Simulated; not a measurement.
hypothetical Au (diamond)

```
CELL_PARAMETERS angstrom
      0.00000     3.08086     3.08086
      3.08086     0.00000     3.08086
      3.08086     3.08086     0.00000
ATOMIC_POSITIONS crystal
  Au 0.75000 0.75000 0.75000
  Au 0.50000 0.50000 0.50000
```

Equation-of-state scan: isotropic scaling of the cell above, V₀ being its volume. Symmetry pins the atoms to their sites.

Calculation: PBE (plane waves to 420 eV, PAW, scalar-relativistic). k mesh 13×13×13 (Γ-centred), Fermi-Dirac smearing 0.05 eV. Energies are smeared free energies. Compression counts positive. Au was placed on the diamond prototype; in this space group it isn't among the measured cells at hand, so it is a hypothetical phase, unless it forms under other conditions; the measured ambient cells at hand have space group No. 225. Au was relaxed with its symmetry unable to fall. Spin-orbit coupling is left out, though Au is heavy. The zero of ΔE is the relaxed starting cell.

Task: What ΔE (kJ/mol of atoms) and P (GPa) does the calculation give at V/V₀ = 0.872, 0.904, 0.968, 1.032, 1.096?

Result: 
```tsv
V/V₀	ΔE (kJ/mol of atoms)	P (GPa)
0.872	10.5	10.8
0.904	5.4	7.2
0.968	0.5	1.9
1.032	0.4	-1.5
1.096	3.4	-3.7
```

(A scan under strain: stresses follow from slopes of the energy per volume, elastic moduli from its curvatures.)
